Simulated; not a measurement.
BN:
```
CELL_PARAMETERS angstrom
      1.24896    -2.16325     0.00000
      1.24896     2.16325     0.00000
      0.00000     0.00000     6.66235
ATOMIC_POSITIONS crystal
  B  0.99964 0.00036 0.25000
  B  0.00036 0.99964 0.75000
  N  0.66703 0.33297 0.75000
  N  0.33297 0.66703 0.25000
```

Relaxed with r²SCAN+D4.

Q: Give charges and volumes of the independent atoms from Bader basins, plane-wave PAW r²SCAN+D4.

A: 

```json
[
 {"atom": "B1", "Bader charge (e)": "+2.30", "Bader volume (Å³)": "1.9"},
 {"atom": "N3", "Bader charge (e)": "-2.30", "Bader volume (Å³)": "16.1"}
]
```

Space group P6_3/mmc. The start of the workflow was typed in or built on a structure type. Its sites differ from those of the usual phase in this space group: another stacking or structure type. The r²SCAN+D4 relaxation kept the Cmcm symmetry of its start and ended hexagonal within a small tolerance, with B stacked over B; its stability against distortions is not shown here. The volume moved by 53 % from the start of the relaxation.

Potentials: the later of the program's two PAW sets.
